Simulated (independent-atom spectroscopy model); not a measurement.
**Ion backscattering of Nd₁₁In₉Ni₄**

Material: Nd₁₁In₉Ni₄, density 7.667 g/cm³ (from a DFT-relaxed cell). Calculated for a thin film: kinematic factor at the mean atomic weight, Rutherford cross section in the laboratory frame with L'Ecuyer screening, area = atoms × cross section. Energy loss, isotope splitting and nuclear resonances are left out, resolution is ideal, and atoms about as light as the ion give no peak.

Input settings:

```yaml
task: "rbs"
elements: ["Nd", "In", "Ni"]
counts: [11, 9, 4]
density: 7.667   # g/cm^3
ion: "H"
ion_energy: 0.1   # MeV
scattering_angle: 170   # deg
```

Conditions: 0.1 MeV ¹H ions, scattering angle 170°.

```tsv
energy (keV)	assignment	relative intensity	kinematic factor	cross section (b/sr)
93.4	Ni	8.6	0.9341	98.7
96.6	In	56.2	0.9658	288
97.3	Nd	100.0	0.9727	419
```

Problem. How do the shares of the listed intensity compare with the atomic fractions?

Solution. Nd: 60.7 % of the intensity, 45.8 % of the atoms; In: 34.1 % of the intensity, 37.5 % of the atoms; Ni: 5.2 % of the intensity, 16.7 % of the atoms. The Rutherford cross section grows roughly as Z².
